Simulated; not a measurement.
Input and command of a calculation (plane waves; scalar-relativistic PAW potentials unless the input names others):

```yaml
crystal:
  lattice:
    - [5.017638591, 0.0, 0.0]
    - [-2.5088192955, 4.3454024868, 0.0]
    - [0.0, 0.0, 24.7484090149]
  atoms:
    - { symbol: Ti, position: [0.0, 0.0, 0.3434564216] }
    - { symbol: O, position: [0.3934205612, 0.0, 0.3434564216] }
    - { symbol: O, position: [0.0, 0.3934205612, 0.3434564216] }
    - { symbol: O, position: [0.6065794388, 0.6065794388, 0.3434564216] }
    - { symbol: Ti, position: [0.6666666667, 0.3333333333, 0.4015248919] }
    - { symbol: Ti, position: [0.3333333333, 0.6666666667, 0.4015248919] }
    - { symbol: Ti, position: [1.02669e-05, 1.02669e-05, 0.455053722] }
    - { symbol: O, position: [0.3883633169, 0.0001919138, 0.4603089487] }
    - { symbol: O, position: [0.0001919138, 0.3883633169, 0.4603089487] }
    - { symbol: O, position: [0.6117911996, 0.6117911996, 0.4603408848] }
    - { symbol: Ti, position: [0.6670600605, 0.3335629946, 0.5184887603] }
    - { symbol: Ti, position: [0.3335629946, 0.6670600605, 0.5184887603] }
    - { symbol: Ti, position: [0.0001510126, 0.0001510126, 0.5882061316] }
    - { symbol: O, position: [0.3558229348, 0.0003566915, 0.5667608339] }
    - { symbol: O, position: [0.0003566915, 0.3558229348, 0.5667608339] }
    - { symbol: O, position: [0.6445225912, 0.6445225912, 0.5668148683] }
    - { symbol: Br, position: [1.0011863705, 1.0011863705, 0.6836466678] }
basis:
  ecutwfc: 420
kpoints:
  mp_grid: { grid: [6, 6, 1] }
hamiltonian:
  xc: pbe
scf:
  max_iter: 75
output:
  forces: true
  eigenvalues: true
efield:
  axis: 3
  dipole_correction: true
  ramp_width: 0.04
```

```bash
dft run input.yaml --threads 2 --pin off --max-ram 5120MiB --backend cpu --events-out ev --progress --plain --runs-dir out
```

**Question.** Will this input run?

**Answer.** The program refuses it, because of no occupation method (scf.occupations: {"method": "gaussian", "width": 0.1} → not typed). With the sound run's settings it is accepted.

Abridged log:
```
Error: YAML parse error: `scf.occupations.method` is required: fixed only where the cell keeps a band gap throughout the run, explicit beside scf.occupations.values (under evaluate: without them), else a smearing such as fermi_dirac (scf.occupations.width is optional; its entry in the input reference gives the default)
```